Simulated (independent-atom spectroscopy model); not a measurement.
# X-ray reflectivity of B₄C / SiC

Calculated: specular X-ray reflectivity by Parratt recursion with Névot-Croce roughness and Henke factors; no beam divergence or background; θ is the grazing angle of incidence, not 2θ. Photon energy 17479.3 eV; layers from the top.

```csv
layer,density (g/cm³),thickness (nm),roughness of its top (nm)
B₄C,2.22,26.8,0.99
SiC,3.21,substrate,0.15
```

(θ (°), log₁₀ R): (0.070, 0.00), (0.090, 0.00), (0.110, -0.02), (0.130, -0.81), (0.150, -4.02), (0.170, -1.70), (0.190, -1.98), (0.210, -3.61), (0.230, -2.61), (0.250, -2.52), (0.270, -3.24), (0.290, -3.81), (0.310, -3.07), (0.330, -3.27), (0.350, -4.68), (0.370, -3.85), (0.390, -3.55), (0.410, -3.98), (0.430, -5.47), (0.450, -4.10), (0.470, -4.04), (0.490, -4.66), (0.510, -4.99), (0.530, -4.39), (0.550, -4.50), (0.570, -5.15), (0.590, -4.99), (0.610, -4.71), (0.630, -4.91), (0.650, -5.34), (0.670, -5.11), (0.690, -5.01), (0.710, -5.24), (0.730, -5.43), (0.750, -5.29), (0.770, -5.29), (0.790, -5.48), (0.810, -5.55), (0.830, -5.48), (0.850, -5.53), (0.870, -5.66), (0.890, -5.68), (0.910, -5.67), (0.930, -5.73), (0.950, -5.81), (0.970, -5.83), (0.990, -5.85), (1.010, -5.90), (1.030, -5.95), (1.050, -5.98), (1.070, -6.01), (1.090, -6.06), (1.110, -6.09), (1.130, -6.12), (1.150, -6.16), (1.170, -6.20), (1.190, -6.23), (1.210, -6.26), (1.230, -6.29), (1.250, -6.33)

The reflectivity stays below one half from 0.13° on. Away from its ends the grid shows 10 minima deeper than 0.02 in log₁₀ R, and log₁₀ R is -6.3 at 1.25°. Above the critical angle this step would barely resolve the fastest fringes.
